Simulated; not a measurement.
F:
```
CELL_PARAMETERS angstrom
      2.84228     1.80650     0.00000
     -2.84228     1.80650     0.00000
     -0.33809     0.00000     6.75468
ATOMIC_POSITIONS crystal
  F  0.91457 0.40953 0.59376
  F  0.08543 0.59047 0.40624
  F  0.40953 0.91457 0.90624
  F  0.59047 0.08543 0.09376
```

Relaxed with PBE+D3(BJ). Special points in fractions of this cell's reciprocal vectors: Γ (0.000, 0.000, 0.000); C (0.351, 0.351, 0.000); C2 (-0.351, 0.649, 0.000); Y2 (-0.500, 0.500, 0.000); M2 (-0.500, 0.500, 0.500); D (-0.347, 0.653, 0.500); D2 (0.347, 0.347, 0.500); A (0.000, 0.000, 0.500); L2 (0.000, 0.500, 0.500); V2 (0.000, 0.500, 0.000).

Question: List the band energies nearest the valence-band maximum at these points for PBE+D3(BJ) in a plane-wave PAW code.

Answer: In eV from the valence-band maximum; about four levels below and three above (degenerate sets whole), none deeper than 8.9 eV; … stands for higher levels left out; points with the same levels are listed once.

```
k                     below        above
--  -----------------------  -----------
Γ    -0.33 -0.06 -0.05 0.00  3.05 3.78 …
C   -0.38 -0.30 -0.08 -0.04  3.38 3.62 …
Y2  -0.48 -0.40 -0.08 -0.03  3.26 3.72 …
M2  -0.26 -0.26 -0.23 -0.23  3.48 3.48 …
D   -0.21 -0.21 -0.15 -0.15  3.49 3.49 …
A   -0.21 -0.21 -0.02 -0.02  3.39 3.39 …
L2  -0.22 -0.21 -0.05 -0.02  3.46 3.48 …
V2  -0.26 -0.24 -0.08 -0.06  3.49 3.50 …
```

Space group C2/c. The cell was relaxed with PBE+D3(BJ) under the symmetry of its start. The substance is a gas or liquid at ambient conditions; this is its low-temperature solid.

Potentials: the later of the program's two PAW sets.
